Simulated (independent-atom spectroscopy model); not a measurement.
X-ray reflectivity of La₂O₃ / Sn / Rh / MgO

Model calculation of the specular X-ray reflectivity by Parratt recursion with Névot-Croce roughness and Henke factors; no beam divergence or background; θ is the grazing angle of incidence, not 2θ. Photon energy 10000 eV; layers from the top.

```
layer  density (g/cm³)  thickness (nm)  roughness of its top (nm)
La₂O₃             5.62            31.1                       0.87
   Sn             6.96            2.73                       0.29
   Rh            12.27            4.41                       0.91
  MgO             3.58       substrate                        0.5
```

| θ (°) | log₁₀ R |
| --- | --- |
| 0.07 | -0.03 |
| 0.09 | -0.03 |
| 0.11 | -0.04 |
| 0.13 | -0.05 |
| 0.15 | -0.06 |
| 0.17 | -0.08 |
| 0.19 | -0.10 |
| 0.21 | -0.13 |
| 0.23 | -0.18 |
| 0.25 | -0.32 |
| 0.27 | -0.81 |
| 0.29 | -0.63 |
| 0.31 | -1.49 |
| 0.33 | -1.05 |
| 0.35 | -0.80 |
| 0.37 | -1.32 |
| 0.39 | -1.56 |
| 0.41 | -1.04 |
| 0.43 | -1.14 |
| 0.45 | -1.73 |
| 0.47 | -1.69 |
| 0.49 | -1.37 |
| 0.51 | -1.50 |
| 0.53 | -2.05 |
| 0.55 | -2.18 |
| 0.57 | -1.82 |
| 0.59 | -1.87 |
| 0.61 | -2.36 |
| 0.63 | -2.82 |
| 0.65 | -2.33 |
| 0.67 | -2.27 |
| 0.69 | -2.65 |
| 0.71 | -3.43 |
| 0.73 | -2.86 |
| 0.75 | -2.65 |
| 0.77 | -2.89 |
| 0.79 | -3.68 |
| 0.81 | -3.42 |
| 0.83 | -3.03 |
| 0.85 | -3.12 |
| 0.87 | -3.72 |
| 0.89 | -4.09 |
| 0.91 | -3.46 |
| 0.93 | -3.41 |
| 0.95 | -3.83 |
| 0.97 | -4.64 |
| 0.99 | -3.85 |
| 1.01 | -3.64 |
| 1.03 | -3.89 |
| 1.05 | -4.46 |
| 1.07 | -4.03 |
| 1.09 | -3.72 |
| 1.11 | -3.77 |
| 1.13 | -4.06 |
| 1.15 | -4.09 |
| 1.17 | -3.82 |
| 1.19 | -3.73 |
| 1.21 | -3.86 |
| 1.23 | -4.06 |
| 1.25 | -4.01 |

The reflectivity stays below one half from 0.25° on. Away from its ends the grid shows 13 minima deeper than 0.02 in log₁₀ R, and log₁₀ R is -4.0 at 1.25°.
